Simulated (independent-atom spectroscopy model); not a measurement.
**X-ray reflectivity of BaTiO₃ / Nb / VO₂ / Ag / Si**

Calculated: specular X-ray reflectivity by Parratt recursion with Névot-Croce roughness and Henke factors; no beam divergence or background; θ is the grazing angle of incidence, not 2θ. Photon energy 8047.8 eV; layers from the top.

```
 layer  density (g/cm³)  thickness (nm)  roughness of its top (nm)
BaTiO₃             5.25            50.5                       0.98
    Nb             7.66            15.5                       0.26
   VO₂             4.51            55.1                       0.44
    Ag            10.06            2.07                       0.69
    Si             2.33       substrate                       0.69
```

(θ (°), log₁₀ R): (0.060, -0.02), (0.070, -0.02), (0.080, -0.03), (0.090, -0.03), (0.100, -0.03), (0.110, -0.04), (0.120, -0.04), (0.130, -0.05), (0.140, -0.05), (0.150, -0.05), (0.160, -0.06), (0.170, -0.06), (0.180, -0.07), (0.190, -0.08), (0.200, -0.08), (0.210, -0.09), (0.220, -0.10), (0.230, -0.11), (0.240, -0.12), (0.250, -0.13), (0.260, -0.15), (0.270, -0.17), (0.280, -0.20), (0.290, -0.24), (0.300, -0.30), (0.310, -0.41), (0.320, -0.54), (0.330, -0.66), (0.340, -0.91), (0.350, -0.95), (0.360, -0.85), (0.370, -1.02), (0.380, -1.63), (0.390, -1.36), (0.400, -1.12), (0.410, -1.13), (0.420, -1.57), (0.430, -2.03), (0.440, -1.65), (0.450, -1.68), (0.460, -1.52), (0.470, -1.84), (0.480, -1.89), (0.490, -1.70), (0.500, -2.37), (0.510, -2.24), (0.520, -2.04), (0.530, -2.16), (0.540, -1.69), (0.550, -1.75), (0.560, -2.72), (0.570, -2.66), (0.580, -2.56), (0.590, -2.47), (0.600, -1.85), (0.610, -1.89), (0.620, -2.82), (0.630, -2.75), (0.640, -2.54), (0.650, -3.94)

The reflectivity stays below one half from 0.3° on. Away from its ends the grid shows 9 minima deeper than 0.02 in log₁₀ R, and log₁₀ R is -3.9 at 0.65°. Above the critical angle this step would barely resolve the fastest fringes.
